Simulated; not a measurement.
Input:

Input:
```yaml
crystal:
  lattice:
    - [3.3769941179, 1.949708463, 2.7561944731]
    - [-3.3769941179, 1.949708463, 2.7561944731]
    - [0.0, -3.8994169261, 2.7561944731]
  atoms:
    - { symbol: V, position: [0.7488975521, 0.0, 0.2511024479] }
    - { symbol: V, position: [0.2511024479, 0.7488975521, 0.0] }
    - { symbol: V, position: [0.0, 0.2511024479, 0.7488975521] }
    - { symbol: Si, position: [0.2432946889, 0.2432946889, 0.2432946889] }
    - { symbol: Si, position: [0.7567053111, 0.7567053111, 0.7567053111] }
    - { symbol: Mo, position: [0.7495220311, 0.5, 0.2504779689] }
    - { symbol: Mo, position: [0.2504779689, 0.7495220311, 0.5] }
    - { symbol: Mo, position: [0.5, 0.2504779689, 0.7495220311] }
kpoints:
  mp_grid: { grid: [9, 9, 9] }
  band_path:
    path:
      - [[0.0, 0.0, 0.0], [0.5, 0.0, 0.0], [0.5, -0.5, 0.5], [0.4997317538, -0.5002682462, 0.4997317538]]  # Γ-L-T-P_0
      - [[0.4997317538, 0.4997317538, 0.4997317538], [0.0, 0.0, 0.0], [0.5, -0.5, 0.0]]  # P_2-Γ-F
    npoints: 22
hamiltonian:
  xc: r2scan
  pseudopotentials: { kind: paw }
scf:
  n_extra_bands: 16
  convergence: { dr2_threshold: 0.0000000001 }
  occupations: { method: gaussian, width: 0.05 }
checkpoint: { write: metal.run }
output:
  forces: true
  stress: true
  eigenvalues: true
  cutoff_correction: 700 eV
  dos:
    e_range: [-15.0, 12.0]
    de: 0.05
    nscf_kmesh: { grid: [13, 13, 13] }
    projected: { site_lists: { cell: [Mo, Si, V] } }
```

Output (shortened):

```
Pseudopotential: V, paw, valence charge 13
Pseudopotential: Si, paw, valence charge 4
Pseudopotential: Mo, paw, valence charge 14
Functional definition: r2SCAN
Crystal: 8 atoms, lattice volume = 108.883 Å³
Basis set: ecut = 500 eV, 2777 PW (Γ), exchange–correlation on 144×144×144 points (64 copies of the dense FFT grid, shifted against one another)
Bands: 61, of which v1, the nominal top of the filled ones, is band 45 counted from 1 (44 counted from 0)
Symmetry: 6 space group operations
Space group: R32 (ITA 155), of the structure as read, at distance tolerance 4.8e-5 Å
k-points: 85 of 729 (time reversal used)
SCF iter   1: F=—  HF=-24936.152436 eV  |F-HF|=—  |Δ(HF+E_count)|=         —  Δρ=1.95e-2  dr2=3.82e-1  dr2_τ=1.33e-1  ethr=1.77e-3  ⟨swp⟩=5.4  Hψ=18753  notcnv=0  defer=85
preconditioner: auto → Kerker (q_TF=auto, 2.638 Å⁻¹)
SCF iter   2: F=—  HF=-24936.274029 eV  |F-HF|=—  |Δ(HF+E_count)|=   1.22e-1  Δρ=1.56e-2  dr2=4.29e-1  dr2_τ=2.53e-2  ethr=4.30e-4  ⟨swp⟩=2.0  Hψ=9883  notcnv=0  defer=829
SCF iter   3: F=—  HF=-24936.243848 eV  |F-HF|=—  |Δ(HF+E_count)|=   3.02e-2  Δρ=5.10e-3  dr2=1.92e-2  dr2_τ=1.43e-3  ethr=4.30e-4  ⟨swp⟩=2.0  Hψ=6036  notcnv=0  defer=829
SCF iter   4: F=—  HF=-24936.243006 eV  |F-HF|=—  |Δ(HF+E_count)|=   8.42e-4  Δρ=1.53e-3  dr2=3.19e-3  dr2_τ=2.47e-4  ethr=2.16e-5  ⟨swp⟩=2.6  Hψ=7781  notcnv=0  defer=829
SCF iter   5: F=—  HF=-24936.243018 eV  |F-HF|=—  |Δ(HF+E_count)|=   1.21e-5  Δρ=3.02e-4  dr2=1.10e-4  dr2_τ=7.89e-6  ethr=3.59e-6  ⟨swp⟩=2.0  Hψ=6090  notcnv=0  defer=829
SCF iter   6: F=—  HF=-24936.243011 eV  |F-HF|=—  |Δ(HF+E_count)|=   7.14e-6  Δρ=1.05e-4  dr2=1.53e-5  dr2_τ=4.74e-7  ethr=1.24e-7  ⟨swp⟩=2.0  Hψ=6086  notcnv=0  defer=829
SCF iter   7: F=—  HF=-24936.243013 eV  |F-HF|=—  |Δ(HF+E_count)|=   1.94e-6  Δρ=1.31e-5  dr2=2.87e-7  dr2_τ=1.52e-8  ethr=1.72e-8  ⟨swp⟩=2.0  Hψ=5490  notcnv=0  defer=829
SCF iter   8: F=—  HF=-24936.242997 eV  |F-HF|=—  |Δ(HF+E_count)|=   1.59e-5  Δρ=1.02e-5  dr2=1.79e-7  dr2_τ=5.73e-9  ethr=3.23e-10  ⟨swp⟩=1.0  Hψ=5185  notcnv=0  defer=829
SCF iter  10: F=-24936.242997 eV  HF=-24936.242997 eV  |F-HF|=6.55e-11  |Δ(HF+E_count)|=  5.82e-11  Δρ=2.88e-7  dr2=8.02e-11  dr2_τ=4.52e-12  ethr=1.00e-12  ⟨swp⟩=9.4  Hψ=21661  notcnv=0
SCF 1 converged in 10 iterations: F = -24936.242997 eV  dr2 = 8.02e-11
NSCF: frozen V_eff on 112 k-points
NSCF: frozen V_eff on 231 k-points
SCF converged after 10 iterations
Free energy (F): -24936.242997 eV
Harris-Foulkes:  -24936.242997 eV  (|F-HF|=6.55e-11)
Internal energy: -24936.237724 eV  (E = F + TS)
E sigma→0 (E₀):  -24936.240361 eV
Entropy (-TS):   -0.005273 eV (-0.659 meV/atom)
Estimated correction to a cutoff of 700 eV: -0.014112 eV
Fermi energy:    18.032322 eV
--- Per-component energies (eV) ---
  E_band       = -660.138148
  E_kinetic    = 2428.076518
  E_local      = -5788.776822  (includes V_loc(G=0)·N_el)
  E_nonlocal   = 338.843138
  E_hartree    = 2378.994008
  E_xc         = -1025.975467
  E_vxc        = -1432.974194  (∫ρ·V_xc dr)
  E_paw        = -14056.634847  (= ΣΔE_a)
  E_vpaw       = -1055.866118  (= ΣTr[D̂ρ^β])
  E_aug_tail   = 0.000535  (compensation charges beyond the density's cutoff)
  E_vtau       = 92.570403  (kinetic-family band-sum trace: ∫τ·v_τ [+ j·A + Jᵃ·Aᵃ] dr)
  E_ewald      = -9209.150967
  E_core_change = -1.613820  (= ΣΔE_core)
  E_smearing   = -0.005273  (= −TS)
  E_closure    = 0.000000  (closes the sum)
  Σ components = -24936.242997   (vs F -24936.242997, Δ=0.00e0)
  [band-id]    e_kinetic+e_local+e_nonlocal+2·e_hartree+e_vxc+e_vpaw+e_augmentation_tail+e_vtau = -660.138527   (vs E_band -660.138148, Δ=-3.78e-4)
--- Forces (eV/Å), atoms counted from 1 ---
  atom   1  V     -0.00339543    -0.00588106     0.00000000
  atom   2  V      0.00679086     0.00000000     0.00000000
  atom   3  V     -0.00339543     0.00588106     0.00000000
  atom   4  Si     0.00000000     0.00000000    -0.00194920
  atom   5  Si     0.00000000     0.00000000     0.00194920
  atom   6  Mo    -0.00118075    -0.00204513     0.00000000
  atom   7  Mo     0.00236151     0.00000000     0.00000000
  atom   8  Mo    -0.00118075     0.00204513     0.00000000
  max |Σ_I F_I| component: 1.45e-16 eV/Å
--- Stress (GPa, compression-positive) ---
       -0.010270       0.000000       0.000000
        0.000000      -0.010270       0.000000
        0.000000       0.000000       0.002053
  P = ⅓ Tr σ = -0.0062 GPa (-0.062 kbar)
--- Band table (eV; the first three rows and the last of 85) ---
  k-point 0: bands = ["-48.6017", "-48.5649", "-48.5649", "-44.4782", "-44.3960", "-44.3960", "-21.7131", "-21.7131", "-21.6140", "-21.3368", "-21.3164", "-21.3164", "-21.1803", "-21.1803", "-21.1460", "-18.0241", "-17.9440", "-17.9440", "-17.7459", …
  k-point 1: bands = ["-48.6008", "-48.5674", "-48.5627", "-44.4773", "-44.4028", "-44.3913", "-21.7124", "-21.6983", "-21.6072", "-21.3371", "-21.3263", "-21.3007", "-21.1848", "-21.1765", "-21.1479", "-18.0252", "-17.9763", "-17.9081", "-17.7737", …
  k-point 2: bands = ["-48.5983", "-48.5705", "-48.5607", "-44.4747", "-44.4107", "-44.3888", "-21.7089", "-21.6795", "-21.5716", "-21.3379", "-21.3318", "-21.2797", "-21.1904", "-21.1735", "-21.1533", "-18.0281", "-18.0029", "-17.8723", "-17.8399", …
  k-point 84: bands = ["-48.5760", "-48.5726", "-48.5692", "-44.4422", "-44.4322", "-44.4246", "-21.4846", "-21.4819", "-21.4745", "-21.3278", "-21.3185", "-21.2108", "-21.2003", "-21.1847", "-21.1765", "-18.1613", "-18.0496", "-18.0415", "-18.0142", …
```

Cost: roughly 4 core-minutes on shared cores.

The first step of the workflow began from a Materials Project structure, measured or hypothetical; the Crystallography Open Database copy checked does not list it. With V and Mo taken as one species the cell has the higher symmetry Pm-3n, so it may be an ordered model of a mixed-site phase. Whether it is the stable phase at ambient conditions was not checked. The r²SCAN relaxation kept the symmetry of its start; whether a distortion lowers the energy is not shown. No spin polarisation was allowed. Scalar-relativistic: spin–orbit coupling is off unless named, which matters more the heavier the elements.

Potentials: the later of the program's two PAW sets.

The program is a plane-wave DFT code.
